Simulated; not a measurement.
Question: Each is relaxed and computed with plane-wave PAW r²SCAN. Which is the only metal?
(A) GeTePt, P2_13 (Ge on 4a, Te on 4a, Pt on 4a)
(B) KLaGeS4, P2_1 (Pearson symbol mP14)
(C) LaOF, R-3m (La on 6c, O on 6c, F on 6c)
(D) LaGePt, I4_1md (La on 4a, Ge on 4a, Pt on 4a)

Answer: D, LaGePt, I4_1md (La on 4a, Ge on 4a, Pt on 4a). LaGePt: metal; GeTePt: gap 0.37 eV (indirect); KLaGeS4: gap 2.84 eV (indirect); LaOF: gap 4.67 eV. Standing as an ambient phase not checked: LaGePt, I4_1md (La on 4a, Ge on 4a, Pt on 4a); GeTePt, P2_13 (Ge on 4a, Te on 4a, Pt on 4a); KLaGeS4, P2_1 (Pearson symbol mP14); LaOF, R-3m (La on 6c, O on 6c, F on 6c). Perhaps ordered models of mixed-site phases: LaGePt, I4_1md (La on 4a, Ge on 4a, Pt on 4a). All cells were relaxed under the symmetry of their starts (and spin orders); stability against distortions was not tested throughout. Rows with no word on spin ran without spin polarisation. Spin–orbit coupling is left out wherever it is not named.

Potentials: the later of the program's two PAW sets.
